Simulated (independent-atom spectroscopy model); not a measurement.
# X-ray reflectivity of MoS₂ / SiO₂ / InP

Simulated: specular X-ray reflectivity by Parratt recursion with Névot-Croce roughness and Henke factors; no beam divergence or background; θ is the grazing angle of incidence, not 2θ. Photon energy 8047.8 eV; layers from the top.

```tsv
layer	density (g/cm³)	thickness (nm)	roughness of its top (nm)
MoS₂	4.62	2.3	0.14
SiO₂	1.92	30.1	0.47
InP	4.81	substrate	0.64
```

```csv
θ (°),log₁₀ R
0.08,-0.01
0.11,-0.02
0.14,-0.03
0.17,-0.04
0.2,-0.07
0.23,-0.53
0.26,-0.14
0.29,-0.68
0.32,-0.65
0.35,-0.92
0.38,-2.09
0.41,-1.73
0.44,-1.34
0.47,-1.54
0.5,-2.29
0.53,-2.18
0.56,-1.78
0.59,-1.85
0.62,-2.31
0.65,-2.60
0.68,-2.19
0.71,-2.11
0.74,-2.37
0.77,-2.81
0.8,-2.61
0.83,-2.40
0.86,-2.50
0.89,-2.86
0.92,-3.01
0.95,-2.75
0.98,-2.70
1.01,-2.91
1.04,-3.25
1.07,-3.15
1.1,-2.97
1.13,-3.04
1.16,-3.34
1.19,-3.52
1.22,-3.32
1.25,-3.26
1.28,-3.44
1.31,-3.76
1.34,-3.73
1.37,-3.56
1.4,-3.61
1.43,-3.88
1.46,-4.10
1.49,-3.93
1.52,-3.85
1.55,-4.02
```

The reflectivity stays below one half from 0.29° on. Away from its ends the grid shows 11 minima deeper than 0.02 in log₁₀ R, and log₁₀ R is -4.0 at 1.55°.
